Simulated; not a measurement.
W₂CF₂:
```
CELL_PARAMETERS angstrom
      2.93933     0.00000     0.00000
     -1.46966     2.54553     0.00000
      0.00000     0.00000    37.00000
ATOMIC_POSITIONS crystal
  F  0.00000 0.00000 0.42573
  W  0.66667 0.33333 0.46672
  C  0.00000 0.00000 0.50000
  W  0.33333 0.66667 0.53328
  F  0.00000 0.00000 0.57427
```
The layer is periodic in x and y and isolated along z.

In-plane strain on the r²SCAN+D4-relaxed layer, atoms relaxed; the unnamed program at the r²SCAN+D4 level (PAW). Strained cells keep their symmetry and size, so buckling under compression is not allowed; words on stability below refer to the unstrained layer.

```tsv
strain x / y (%)	ΔE (meV/atom)	tension xx (N/m)	tension yy (N/m)	thickness (Å)	work function (eV)
-4 / -4	(withheld)	(withheld)	(withheld)	(withheld)	(withheld)
-2 / -2	14.0	-7.91	-7.91	5.58	5.03
-1 / 0	1.3	-2.78	-0.80	5.52	5.12
0 / 0	0.0	0.00	0.00	5.50	5.18
1 / 0	1.0	2.06	0.47	5.47	5.28
2 / 2	10.6	5.91	5.91	5.42	5.45
4 / 4	(withheld)	(withheld)	(withheld)	(withheld)	(withheld)
```

### Question
Complete the blanks.

### Answer

- 4 / 4, ΔE (meV/atom): 43.6
- 4 / 4, tension xx (N/m): 11.22
- 4 / 4, tension yy (N/m): 11.22
- 4 / 4, thickness (Å): 5.35
- 4 / 4, work function (eV): 5.61
- -4 / -4, ΔE (meV/atom): 59.0
- -4 / -4, tension xx (N/m): -17.16
- -4 / -4, tension yy (N/m): -17.16
- -4 / -4, thickness (Å): 5.68
- -4 / -4, work function (eV): 4.95

Space group P-3m1 (M2XT2 MXene (hcp sites)-type). The layer was typed in or built on a layer type; whether it exists free-standing was not checked. Symmetry was held in the r²SCAN+D4 relaxation; whether a distortion lowers the energy is not shown. No spin polarisation was allowed. No Hubbard U is applied. Spin–orbit coupling is left out wherever it is not named.

Potentials: the later of the program's two PAW sets.
